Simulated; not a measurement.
Ga2PN in space group P3m1 (No. 156; Ga on 1a, Ga on 1c, P on 1a, N on 1c) at seven volumes, DFT-PBEsol with PAW potentials, shape and atoms relaxed at each. One row is withheld.

```
V (Å³/atom)  P (GPa)
-----------  -------
14.128         12.85
14.594          7.86
15.060          3.61
15.526          0.00
15.991         -3.07
16.457             ?
16.923         -7.88
```

Problem. Fit the shown pressures and predict the withheld one.

Solution. Third-order Birch–Murnaghan: P = (3/2)B₀(x^(7/2) − x^(5/2))[1 + (3/4)(B′ − 4)(x − 1)] with x = (V₀/V)^(2/3). Least squares on the six rows gives V₀ = 15.526 Å³/atom, B₀ = 110.6 GPa, B′ = 4.41. At V = 16.457, x = 0.9619 and P = -5.67 GPa. The run itself gave -5.67 GPa.

The start of the workflow was typed in or built on a structure type; neither database checked (COD, Materials Project) lists it. Its standing as an ambient phase is unchecked. The cell was relaxed with PBEsol under the symmetry of its start; whether a distortion lowers the energy is not shown.

Potentials: the earlier of the program's two PAW sets. The files were generated under PBE; for other functionals the program regenerates the frozen cores, and for LDA and PBEsol the local potential too.
